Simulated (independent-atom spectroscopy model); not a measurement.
Model calculation of the angle-resolved photoelectron peak ratio of a uniform film on a substrate, with effective attenuation lengths from TPP-2M inelastic mean free paths (nominal band gaps) corrected for elastic scattering by the single-scattering albedo, Dirac-Hartree-Slater cross sections, magic-angle geometry in the dipole approximation. Angles are from the surface normal. Film Si (2.09 g/cm³) on GaAs (5.32 g/cm³), photon energy 1486.7 eV, peaks Si 2s (film) and Ga 2p3/2 (substrate).

Attenuation lengths: 2.84 nm for the film peak in the film, 0.977 nm for the substrate peak in the film and 0.826 nm in the substrate.

Q: The model is R = R∞·[1 − exp(−d/(L_f cos θ))]/exp(−d/(L_s cos θ)), with L_f and L_s the lengths of the film and substrate peaks in the film, and R∞ = 0.3123 the ratio of the two bulk signals. How thick is the film?

```tsv
emission angle (°)	film/substrate ratio
0	0.368
10	0.379
20	0.418
30	0.498
40	0.658
45	0.798
50	1.02
55	1.39
```

A: d = 1.2 nm. At normal emission 1 − exp(−d/L_f) = 0.345 and exp(−d/L_s) = 0.293, which gives R ≈ 0.368.
